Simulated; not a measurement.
An input:

Input:
```yaml
crystal:
  lattice:
    - [0.0, 3.7310390377, 3.7310390377]
    - [3.7310390377, 0.0, 3.7310390377]
    - [3.7310390377, 3.7310390377, 0.0]
  atoms:
    - { symbol: K, position: [0.75, 0.75, 0.75] }
    - { symbol: K, position: [0.25, 0.25, 0.25] }
    - { symbol: S, position: [0.0, 0.0, 0.0] }
kpoints:
  mp_grid: { grid: [7, 7, 7] }
basis: { xc_grid: 2 }
hamiltonian:
  xc: pbe
  pseudopotentials: { kind: paw }
scf:
  occupations: { method: gaussian, width: 0.01 }
relax:
  f_tol: 0.01
  max_steps: 60
  cell: { stress_tol: 0.008 }
output: { eigenvalues: true }
```

### Question
How many symmetry operations and irreducible k-points will the run report?

### Answer
48 operations, 20 of 343 k-points.

### Question
With a cutoff of 420 eV, how many plane waves at Γ?

### Answer
2085.

It took roughly 6 core-seconds on shared server cores.

Space group Fm-3m (anti-fluorite). The PBE relaxation kept the symmetry of its start.

Potentials: the later of the program's two PAW sets.

The program is a plane-wave DFT code.
